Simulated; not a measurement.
The relaxed structure here is a generated cell of Ir: the first start was made by placing the elements on the sites of a structure type, and the end was not matched to a known phase here, so it may be hypothetical. Known forms of Ir include space group No. 225.

One stationary structure of Ir. Method: r2SCAN (plane waves to 500 eV, PAW, scalar-relativistic).

```xyz
2
Lattice="0.0000 2.3253 4.5468 1.3743 0.0000 4.5468 1.3743 2.3253 0.0000" Properties=species:S:1:pos:R:3 pbc="T T T"
Ir     0.6872     1.1626     2.2734
Ir     0.0000     0.0000     0.0000
```

Problem. Find the space group and the Wyckoff positions (tolerance 0.01 Å).

Solution. Space group Fddd, origin choice 1 (No. 70); a = 2.749 Å, b = 4.651 Å, c = 9.094 Å, α = 90.00°, β = 90.00°, γ = 90.00°

```csv
atom,site,symmetry,x,y,z
Ir,8a,222,0.0000,0.0000,0.0000
```

This is the AFLOW prototype A_oF8_70_a.

Problem. Give the shortest distances between elements (the closest pairs, up to four, under 3.6 Å).

Solution. Ir–Ir 2.64 Å.

- Volume per atom: 14.53 Å³
- Band gap: no gap (metallic)
- Density of states at the Fermi level: about 1.1 states/eV/atom (0.05 eV Fermi–Dirac broadening, 20×20×20 k-mesh)

No spin polarisation in the result.

The run could not lose the symmetry of its start, so the end can be a saddle point.

All atoms sit on sites fixed by symmetry, so only the cell could relax.
